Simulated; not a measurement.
Data:

AlPd:
```xyz
2
Lattice="3.0417 0.0000 0.0000 0.0000 3.0417 0.0000 0.0000 0.0000 3.0417" Properties=species:S:1:pos:R:3 pbc="T T T"
Pd     0.0000     0.0000     0.0000
Al     1.5209     1.5209     1.5209
```

This is the PBEsol-relaxed structure.

Problem. All from PBEsol in a plane-wave PAW code, unless another level is named. Estimate the density of states at the Fermi level.

Solution. 0.32 states/eV per atom (mean over ±0.08 eV).

Problem. What about the formation energy from the elements (no fitted shifts)?

Solution. -0.90 eV/atom.

Problem. Next, the gap with spin–orbit coupling?

Solution. none (metallic).

Space group Pm-3m (CsCl type). The start of the workflow was typed in or built on a structure type; the Crystallography Open Database copy checked does not list it. Its standing as an ambient phase is unchecked. The cell was relaxed with PBEsol under the symmetry of its start; of distortions, only those at the zone centre were tested. The run is not spin-polarised. The references are the lowest solids computed at this level, not always the standard phases. Spin–orbit coupling is left out wherever it is not named.

Potentials: the earlier of the program's two PAW sets. The files were generated under PBE; for other functionals the program regenerates the frozen cores, and for LDA and PBEsol the local potential too.
